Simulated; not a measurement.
Input file for the program:

Input:
```yaml
crystal:
  lattice:
    - [2.4832058424, 1.4336795615, 4.6168318571]
    - [-2.4832058424, 1.4336795615, 4.6168318571]
    - [0.0, -2.8673591231, 4.6168318571]
  atoms:
    - { symbol: Zn, position: [0.6324870773, 0.6324870773, 0.6324870773] }
    - { symbol: Zn, position: [0.3675129227, 0.3675129227, 0.3675129227] }
    - { symbol: Ge, position: [0.8436273878, 0.8436273878, 0.8436273878] }
    - { symbol: Ge, position: [0.1563726122, 0.1563726122, 0.1563726122] }
    - { symbol: O, position: [0.5612952088, 0.9528344594, 0.2146864669] }
    - { symbol: O, position: [0.4387047912, 0.0471655406, 0.7853135331] }
    - { symbol: O, position: [0.2146864669, 0.5612952088, 0.9528344594] }
    - { symbol: O, position: [0.7853135331, 0.4387047912, 0.0471655406] }
    - { symbol: O, position: [0.9528344594, 0.2146864669, 0.5612952088] }
    - { symbol: O, position: [0.0471655406, 0.7853135331, 0.4387047912] }
kpoints:
  mp_grid: { grid: [7, 7, 7] }
hamiltonian:
  xc: r2scan
  pseudopotentials: { kind: paw }
scf:
  occupations: { method: gaussian, width: 0.01 }
relax:
  f_tol: 0.002
  max_steps: 60
  cell: { stress_tol: 0.03 }
output: { eigenvalues: true }
```

Output (shortened):

```
Pseudopotential: Zn, paw, valence charge 12
Pseudopotential: Ge, paw, valence charge 14
Pseudopotential: O, paw, valence charge 6
Functional definition: r2SCAN
Crystal: 10 atoms, lattice volume = 98.619 Å³
Basis set: ecut = 500 eV, 2489 PW (Γ), exchange–correlation on 160×160×160 points (64 copies of the dense FFT grid, shifted against one another)
Bands: 54, of which v1, the nominal top of the filled ones, is band 44 counted from 1 (43 counted from 0)
Symmetry: 6 space group operations
Space group: R-3 (ITA 148), of the structure as read, at distance tolerance 4.6e-5 Å
k-points: 60 of 343
SCF 1 converged in 8 iterations: F = -18670.619230 eV  dr2 = 2.65e-8
relax step   1: F+E_penalty+E_count = -18670.61923023 eV  Δ(F+E_penalty+E_count) = +0.000e0 eV  max|allowed force component| = 4.563e-3 eV/Å  Δτ_max = 0.0000 Å  P = +0.011 GPa  Ω = 98.619 Å³  (8 SCF iters, dr2 threshold 1.00e-7 eV, accepted)
Crystal: 10 atoms, lattice volume = 98.625 Å³
SCF 2 converged in 5 iterations: F = -18670.619229 eV  dr2 = 1.23e-9
relax step   2: F+E_penalty+E_count = -18670.61922865 eV  Δ(F+E_penalty+E_count) = +1.574e-6 eV  max|allowed force component| = 3.257e-3 eV/Å  Δτ_max = 0.0003 Å  P = +0.003 GPa  Ω = 98.625 Å³  energy of the carried Pulay correction = -5.194e-6 eV  (5 SCF …
Crystal: 10 atoms, lattice volume = 98.627 Å³
SCF 3 converged in 5 iterations: F = -18670.619229 eV  dr2 = 2.13e-10
relax step   3: F+E_penalty+E_count = -18670.61922863 eV  Δ(F+E_penalty+E_count) = +1.753e-8 eV  max|allowed force component| = 2.092e-3 eV/Å  Δτ_max = 0.0002 Å  P = -0.002 GPa  Ω = 98.627 Å³  energy of the carried Pulay correction = -6.683e-6 eV  (5 SCF …
Crystal: 10 atoms, lattice volume = 98.623 Å³
SCF 4 converged in 7 iterations: F = -18670.619233 eV  dr2 = 5.43e-11
relax step   4: F+E_penalty+E_count = -18670.61923335 eV  Δ(F+E_penalty+E_count) = -4.713e-6 eV  max|allowed force component| = 5.895e-4 eV/Å  Δτ_max = 0.0004 Å  P = +0.001 GPa  Ω = 98.623 Å³  energy of the carried Pulay correction = -3.486e-6 eV  (7 SCF …
Crystal: 10 atoms, lattice volume = 98.623 Å³
SCF 5 converged in 3 iterations: F = -18670.619232 eV  dr2 = 2.58e-11
relax step   5: F+E_penalty+E_count = -18670.61923165 eV  Δ(F+E_penalty+E_count) = +1.701e-6 eV  max|allowed force component| = 5.896e-4 eV/Å  Δτ_max = 0.0000 Å  P = +0.001 GPa  Ω = 98.623 Å³  stress off target by 4.16e-3 GPa  SCF on the basis re-selected at …
SCF converged after 3 iterations
Stability not checked: this state was not tested for a lower state beside it, because too few of the mixer's solves of this state at the end of the SCF gave a …
Free energy (F): -18670.619232 eV
Harris-Foulkes:  -18670.619232 eV  (|F-HF|=1.09e-11)
Internal energy: -18670.619232 eV  (E = F + TS)
E sigma→0 (E₀):  -18670.619232 eV
Fermi energy:    10.173082 eV
--- Per-component energies (eV) ---
  E_band       = -134.540741
  E_kinetic    = 1550.931122
  E_local      = -9317.658247  (includes V_loc(G=0)·N_el)
  E_nonlocal   = 2392.307193
  E_hartree    = 3902.170737
  E_xc         = -824.127606
  E_vxc        = -873.214692  (∫ρ·V_xc dr)
  E_paw        = -8758.837913  (= ΣΔE_a)
  E_vpaw       = -1744.206710  (= ΣTr[D̂ρ^β])
  E_aug_tail   = 0.006027  (compensation charges beyond the density's cutoff)
  E_vtau       = 52.953180  (kinetic-family band-sum trace: ∫τ·v_τ [+ j·A + Jᵃ·Aᵃ] dr)
  E_ewald      = -7612.682130
  E_core_change = -2.728414  (= ΣΔE_core)
  E_smearing   =  0.000000  (= −TS)
  E_closure    =  0.000000  (closes the sum)
  Σ components = -18670.619232   (vs F -18670.619232, Δ=0.00e0)
--- Forces (eV/Å), atoms counted from 1 ---
  atom   1  Zn     0.00000000     0.00000000     0.00041929
  atom   2  Zn     0.00000000     0.00000000    -0.00041929
  atom   3  Ge     0.00000000     0.00000000     0.00046689
  atom   4  Ge     0.00000000     0.00000000    -0.00046689
  atom   5  O     -0.00035706     0.00047472     0.00012395
  atom   6  O      0.00035706    -0.00047472    -0.00012395
  atom   7  O     -0.00023259    -0.00054658     0.00012395
  atom   8  O      0.00023259     0.00054658    -0.00012395
  atom   9  O      0.00058965     0.00007186     0.00012395
  atom  10  O     -0.00058965    -0.00007186    -0.00012395
  max |Σ_I F_I| component: 1.14e-18 eV/Å
--- Stress (GPa, compression-positive) ---
        0.004004       0.000000       0.000000
        0.000000       0.004004       0.000000
        0.000000       0.000000      -0.004163
  P = ⅓ Tr σ = 0.0013 GPa (0.013 kbar)
--- Band table (eV; the first three rows and the last of 60) ---
  k-point 0: bands = ["-15.5767", "-15.5767", "-15.4584", "-15.4584", "-15.2764", "-15.2379", "-15.2379", "-15.2176", "-15.2168", "-15.2168", "-12.0604", "-9.6970", "-9.4927", "-9.4927", "-8.6554", "-8.6554", "-0.0653", "0.9451", "2.7357", "2.7357", "3.0397", …
  k-point 1: bands = ["-15.5956", "-15.5835", "-15.4499", "-15.4384", "-15.2764", "-15.2478", "-15.2436", "-15.2168", "-15.2111", "-15.2095", "-11.9651", "-9.7215", "-9.6337", "-9.4932", "-8.6734", "-8.6462", "0.0470", "1.0150", "2.5936", "2.7769", "2.8817", …
  k-point 2: bands = ["-15.6263", "-15.5965", "-15.4327", "-15.4044", "-15.2783", "-15.2638", "-15.2505", "-15.2159", "-15.2024", "-15.1993", "-11.6924", "-10.0893", "-9.7206", "-9.4360", "-8.7307", "-8.6406", "0.3156", "1.2057", "2.2731", "2.7634", "3.0986", …
  k-point 59: bands = ["-15.5939", "-15.5822", "-15.4505", "-15.4386", "-15.2761", "-15.2482", "-15.2437", "-15.2174", "-15.2110", "-15.2095", "-11.6850", "-10.1108", "-9.6917", "-9.5777", "-8.6443", "-8.6162", "-0.0217", "2.2080", "2.6651", "2.8270", …
--- Relaxed structure (4 steps of the walk, 4 accepted, 1 SCFs on fresh bases) ---
  F+E_penalty+E_count = -18670.61923165 eV   max|allowed force component| = 5.896e-4 eV/Å   (the final SCF, on the basis selected at the relaxed cell)
  cell:  # Å, volume = 98.6231 Å³
    - [2.4831061909705947, 1.433622027766631, 4.617401025989847]
    - [-2.4831061909705947, 1.433622027766631, 4.617401025989847]
    - [0.0, -2.867244055583267, 4.6174010259743214]
  atoms:
    - { symbol: Zn, position: [0.6325516506243164, 0.6325516506243164, 0.6325516506243165] }
    - { symbol: Zn, position: [0.3674483493756835, 0.3674483493756835, 0.36744834937568355] }
    - { symbol: Ge, position: [0.8436593698584313, 0.8436593698584313, 0.8436593698584315] }
    - { symbol: Ge, position: [0.15634063014156857, 0.15634063014156857, 0.15634063014156857] }
    - { symbol: O, position: [0.5612642809628529, 0.9527957077173611, 0.21472745342545668] }
    - { symbol: O, position: [0.43873571903714703, 0.04720429228263867, 0.7852725465745434] }
    - { symbol: O, position: [0.21472745342545652, 0.5612642809628529, 0.9527957077173612] }
    - { symbol: O, position: [0.7852725465745432, 0.4387357190371468, 0.04720429228263867] }
    - { symbol: O, position: [0.9527957077173612, 0.21472745342545668, 0.561264280962853] }
    - { symbol: O, position: [0.04720429228263867, 0.7852725465745432, 0.43873571903714703] }
```

Cost: roughly 2.1 core-minutes on shared cores.

The workflow started from a Materials Project entry (that database holds measured and hypothetical structures alike); the Crystallography Open Database copy checked does not list it. Its standing as an ambient phase is unchecked. Symmetry was held in the r²SCAN relaxation; its stability against distortions is not shown here. Spin–orbit coupling is left out wherever it is not named.

Potentials: the later of the program's two PAW sets.

The program is a plane-wave DFT code.
